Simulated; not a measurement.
A run. Input:

Input:
```yaml
crystal:
  lattice:
    - [7.3718564665, 0.0, 0.0]
    - [0.0, 7.3718564665, 0.0]
    - [0.0, 0.0, 4.4217100825]
  atoms:
    - { symbol: Nd, position: [0.1776024584, 0.6776024584, 0.5] }
    - { symbol: Nd, position: [0.8223975416, 0.3223975416, 0.5] }
    - { symbol: Nd, position: [0.3223975416, 0.1776024584, 0.5] }
    - { symbol: Nd, position: [0.6776024584, 0.8223975416, 0.5] }
    - { symbol: Sc, position: [0.5, 0.5, 0.0] }
    - { symbol: Sc, position: [0.0, 0.0, 0.0] }
    - { symbol: Si, position: [0.8822555499, 0.6177444501, 0.0] }
    - { symbol: Si, position: [0.1177444501, 0.3822555499, 0.0] }
    - { symbol: Si, position: [0.3822555499, 0.8822555499, 0.0] }
    - { symbol: Si, position: [0.6177444501, 0.1177444501, 0.0] }
kpoints:
  mp_grid: { grid: [6, 6, 9] }
hamiltonian:
  xc: r2scan
  pseudopotentials: { kind: paw }
magnetization: { spin_polarized: true }
scf:
  occupations: { method: gaussian, width: 0.05 }
relax:
  f_tol: 0.01
  max_steps: 60
  cell: { stress_tol: 0.008 }
output: { eigenvalues: true, populations: true }
```

Output (shortened):

```
Nd: projections on atomic orbitals take those of the free atom [Kr 4d10] 4f4 5s2 5p6 5d0 6s2, of charge +0.00 (hamiltonian.pseudopotentials.projection_atoms) …
Pseudopotential: Nd, paw, valence charge 14
Pseudopotential: Sc, paw, valence charge 11
Pseudopotential: Si, paw, valence charge 4
Functional definition: r2SCAN
Crystal: 10 atoms, lattice volume = 240.295 Å³
Basis set: ecut = 500 eV, 6057 PW (Γ), exchange–correlation on 216×216×144 points (64 copies of the dense FFT grid, shifted against one another)
Bands: 78, of which v1, the nominal top of the filled ones, is band 47 counted from 1 (46 counted from 0)
Symmetry: 16 space group operations
Space group: P4/mbm (ITA 127), of the structure as read, at distance tolerance 6.2e-5 Å
k-points: 50 of 324
Mixer restart at iter 1: flushing history
spin=Collinear: Kerker preconditioning applied to the charge; magnetization (m = ρ↑ − ρ↓) channel mixes plain (no charge-response kernel on spin).
Mixer restart at iter 2: flushing history
Mixer restart at iter 5: flushing history
Mixer restart at iter 18: flushing history
Mixer restart at iter 31: flushing history
Mixer restart at iter 32: flushing history
Mixer restart at iter 33: flushing history
Mixer restart at iter 36: flushing history
Mixer restart at iter 39: flushing history
SCF 1 converged in 48 iterations: F = -36226.167677 eV  dr2 = 1.32e-8
relax step   1: F+E_penalty+E_count = -36226.16767667 eV  Δ(F+E_penalty+E_count) = +0.000e0 eV  max|allowed force component| = 1.787e-3 eV/Å  Δτ_max = 0.0000 Å  P = -0.013 GPa  Ω = 240.295 Å³  (48 SCF iters, dr2 threshold 1.00e-7 eV, accepted)
Crystal: 10 atoms, lattice volume = 240.215 Å³
This step starts from the density that it was given
spin=Collinear: Kerker preconditioning applied to the charge; magnetization (m = ρ↑ − ρ↓) channel mixes plain (no charge-response kernel on spin).
SCF 2 converged in 11 iterations: F = -36226.167716 eV  dr2 = 1.40e-9
relax step   2: F+E_penalty+E_count = -36226.16771613 eV  Δ(F+E_penalty+E_count) = -3.946e-5 eV  max|allowed force component| = 2.001e-3 eV/Å  Δτ_max = 0.0008 Å  P = +0.010 GPa  Ω = 240.215 Å³  energy of the carried Pulay correction = +2.894e-5 eV  (11 SCF …
Crystal: 10 atoms, lattice volume = 240.252 Å³
spin=Collinear: Kerker preconditioning applied to the charge; magnetization (m = ρ↑ − ρ↓) channel mixes plain (no charge-response kernel on spin).
SCF 3 converged in 11 iterations: F = -36226.167709 eV  dr2 = 2.02e-10
relax step   3: F+E_penalty+E_count = -36226.16770915 eV  Δ(F+E_penalty+E_count) = +6.976e-6 eV  max|allowed force component| = 6.144e-4 eV/Å  Δτ_max = 0.0004 Å  P = -0.001 GPa  Ω = 240.252 Å³  energy of the carried Pulay correction = +1.538e-5 eV  (11 SCF …
Crystal: 10 atoms, lattice volume = 240.252 Å³
spin=Collinear: Kerker preconditioning applied to the charge; magnetization (m = ρ↑ − ρ↓) channel mixes plain (no charge-response kernel on spin).
SCF 4 converged in 22 iterations: F = -36226.167707 eV  dr2 = 3.62e-14
relax step   4: F+E_penalty+E_count = -36226.16770730 eV  Δ(F+E_penalty+E_count) = +1.855e-6 eV  max|allowed force component| = 6.294e-4 eV/Å  Δτ_max = 0.0000 Å  P = -0.001 GPa  Ω = 240.252 Å³  stress off target by 1.46e-3 GPa  SCF on the basis re-selected at …
the relaxation's final electronic state is not compared with the one that a single-point calculation of its input finds at the relaxed geometry …
SCF converged after 22 iterations
Stability not checked (another_mixer)
Magnetization: 14.0015 μB (54.0008 up, 39.9992 down)
Absolute magnetization: 14.6175 μB (∫|ρ↑−ρ↓|, with the PAW one-centre terms)
Spin contamination: 0.0987 ħ² per cell (⟨S²⟩ above its minimum at these occupations)
Per-site moments (μB) at R_I (Å): [(3.182769964939614, 1.2671605018834826), (3.182769964939613, 1.267160501883483), (3.182769964939609, 1.2671605018834826), (3.1827699649396086, 1.2671605018834828), (0.16251473784832984, 1.2165188900477562), …
Free energy (F): -36226.167707 eV
Harris-Foulkes:  -36226.167707 eV  (|F-HF|=2.91e-11)
Internal energy: -36226.160970 eV  (E = F + TS)
E sigma→0 (E₀):  -36226.164339 eV
Entropy (-TS):   -0.006737 eV (-0.674 meV/atom)
Fermi energy:    11.130585 eV
--- Per-component energies (eV) ---
  E_band       = -408.175234
  E_kinetic    = 2123.658758
  E_local      = -4816.022499  (includes V_loc(G=0)·N_el)
  E_nonlocal   = 439.358128
  E_hartree    = 1826.486360
  E_xc         = -1283.255708
  E_vxc        = -1571.399037  (∫ρ·V_xc dr)
  E_paw        = -27293.703455  (= ΣΔE_a)
  E_vpaw       = -319.164753  (= ΣTr[D̂ρ^β])
  E_aug_tail   = 0.000029  (compensation charges beyond the density's cutoff)
  E_vtau       = 82.421418  (kinetic-family band-sum trace: ∫τ·v_τ [+ j·A + Jᵃ·Aᵃ] dr)
  E_ewald      = -7222.464141
  E_core_change = -0.218440  (= ΣΔE_core)
  E_smearing   = -0.006737  (= −TS)
  E_closure    =  0.000000  (closes the sum)
  Σ components = -36226.167707   (vs F -36226.167707, Δ=0.00e0)
--- Forces (eV/Å), atoms counted from 1 ---
  atom   1  Nd    -0.00014320    -0.00014320     0.00000000
  atom   2  Nd     0.00014320     0.00014320     0.00000000
  atom   3  Nd     0.00014320    -0.00014320     0.00000000
  atom   4  Nd    -0.00014320     0.00014320     0.00000000
  atom   5  Sc     0.00000000     0.00000000     0.00000000
  atom   6  Sc     0.00000000     0.00000000     0.00000000
  atom   7  Si     0.00062943    -0.00062943     0.00000000
  atom   8  Si    -0.00062943     0.00062943     0.00000000
  atom   9  Si     0.00062943     0.00062943     0.00000000
  atom  10  Si    -0.00062943    -0.00062943     0.00000000
  max |Σ_I F_I| component: 3.47e-18 eV/Å
--- Stress (GPa, compression-positive) ---
       -0.001458       0.000000       0.000000
        0.000000      -0.001458       0.000000
        0.000000       0.000000      -0.000282
  P = ⅓ Tr σ = -0.0011 GPa (-0.011 kbar)
--- Band table (eV; the first three rows and the last of 100) ---
  k-point 0 ↑: bands = ["-41.0565", "-41.0564", "-27.6634", "-27.6161", "-27.6161", "-27.6099", "-18.6973", "-18.6973", "-18.6956", "-18.6956", "-18.6743", "-18.6735", "-8.7620", "-8.5333", "-8.5013", "-8.5013", "-8.3826", "-8.3270", "-8.2880", "-8.2880", …
  k-point 1 ↑: bands = ["-41.0565", "-41.0564", "-27.6628", "-27.6155", "-27.6155", "-27.6094", "-18.6972", "-18.6972", "-18.6957", "-18.6957", "-18.6750", "-18.6747", "-8.7558", "-8.5295", "-8.4992", "-8.4992", "-8.4083", "-8.3241", "-8.3046", "-8.3046", …
  k-point 2 ↑: bands = ["-41.0564", "-41.0563", "-27.6612", "-27.6140", "-27.6140", "-27.6079", "-18.6971", "-18.6971", "-18.6957", "-18.6957", "-18.6777", "-18.6769", "-8.7401", "-8.5199", "-8.4936", "-8.4936", "-8.4718", "-8.3461", "-8.3461", "-8.3356", …
  k-point 49 ↓: bands = ["-40.8786", "-40.8786", "-26.0787", "-26.0787", "-26.0569", "-26.0569", "-18.6357", "-18.6357", "-18.4420", "-18.4420", "-18.4395", "-18.4395", "-7.3490", "-7.3490", "-7.3246", "-7.3246", "-7.2949", "-7.2949", "-7.2491", "-7.2491", …
--- Relaxed structure (3 steps of the walk, 3 accepted, 1 SCFs on fresh bases) ---
  F+E_penalty+E_count = -36226.16770730 eV   max|allowed force component| = 6.294e-4 eV/Å   (the final SCF, on the basis selected at the relaxed cell)
  cell:  # Å, volume = 240.2524 Å³
    - [7.372824379400248, 0.0, 0.0]
    - [0.0, 7.372824379400248, 0.0]
    - [0.0, 0.0, 4.419773621588388]
  atoms:
    - { symbol: Nd, position: [0.1776446466463013, 0.6776446466463014, 0.5] }
    - { symbol: Nd, position: [0.8223553533536987, 0.32235535335369864, 0.5] }
    - { symbol: Nd, position: [0.32235535335369864, 0.1776446466463013, 0.5] }
    - { symbol: Nd, position: [0.6776446466463014, 0.8223553533536987, 0.5] }
    - { symbol: Sc, position: [0.5, 0.5, 0.0] }
    - { symbol: Sc, position: [0.0, 0.0, 0.0] }
    - { symbol: Si, position: [0.8822889909857332, 0.6177110090142667, 0.0] }
    - { symbol: Si, position: [0.11771100901426682, 0.3822889909857331, 0.0] }
    - { symbol: Si, position: [0.3822889909857331, 0.8822889909857332, 0.0] }
    - { symbol: Si, position: [0.6177110090142667, 0.11771100901426682, 0.0] }
--- Löwdin populations: 10 sites ---
  site symbol       q [e]    m [muB]
     0     Nd     14.1760     3.4307
     1     Nd     14.1760     3.4307
     2     Nd     14.1760     3.4307
     3     Nd     14.1760     3.4307
     4     Sc     10.0407     0.2368
     5     Sc     10.0407     0.2368
     6     Si      4.2204    -0.0766
     7     Si      4.2204    -0.0766
     8     Si      4.2204    -0.0766
     9     Si      4.2204    -0.0766
  spilling = 0.003544 (of n_electrons = 94.000000)
```

Cost: about 40 core-minutes (a rough figure) on shared cores.

The first step of the workflow began from a Materials Project structure, measured or hypothetical; the Crystallography Open Database copy checked does not list it. Its standing as an ambient phase is unchecked. Symmetry was held in the r²SCAN relaxation; whether a distortion lowers the energy is not shown. The run started spin-polarised, from site moments that are left out of the input above, and ended ferromagnetic, the only order run, not a proven ground state. The 4f shell is in the valence, and the state reached may lie above the lowest one. No Hubbard U is applied. Scalar-relativistic: spin–orbit coupling is off unless named, which matters more the heavier the elements.

Potentials: the later of the program's two PAW sets.

The program is a plane-wave DFT code.
